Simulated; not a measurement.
The relaxed structure here is a generated cell of Te2Mo: the first start was made by placing the elements on the sites of a structure type, and the end was not matched to a known phase here, so it may be hypothetical. Known forms of Te2Mo include space group No. 194.

One stationary structure of Te2Mo. All values below come from r2SCAN (plane waves to 500 eV, PAW, scalar-relativistic).

```
CELL_PARAMETERS angstrom
      0.00000     5.82877     5.82877
      5.82877     0.00000     5.82877
      5.82877     5.82877     0.00000
ATOMIC_POSITIONS crystal
  Te 0.62500 0.62500 0.62500
  Te 0.12500 0.62500 0.62500
  Te 0.62500 0.12500 0.62500
  Te 0.62500 0.62500 0.12500
  Mo 0.75000 0.75000 0.75000
  Mo 0.50000 0.50000 0.50000
```

Task: Determine the symmetry and give the standard cell with its independent sites.

Result: Space group Fd-3m, origin choice 1 (No. 227); a = 11.658 Å, b = 11.658 Å, c = 11.658 Å, α = 90.00°, β = 90.00°, γ = 90.00°

| atom | site | symmetry | x | y | z |
|---|---|---|---|---|---|
| Te | 16c | .-3m | 0.1250 | 0.1250 | 0.1250 |
| Mo | 8a | -43m | 0.0000 | 0.0000 | 0.0000 |

This is the AFLOW prototype A2B_cF24_227_c_a (C9, as in SiO2).

Task: Give the shortest distances between elements (the closest pairs, up to four, under 3.6 Å).

Result: Mo–Te 2.52 Å.

The volume per atom is 66.01 Å³ and the band gap is zero (metallic). The density of states at the Fermi level comes out as about 0.63 states/eV/atom (0.05 eV Fermi–Dirac broadening, 7×7×7 k-mesh).

The run was made without spin polarisation, so magnetic states were not tried; one could lie lower and change the density of states and the gap.

The run could not lose the symmetry of its start, so the end can be a saddle point.

All atoms sit on sites fixed by symmetry, so only the cell could relax.
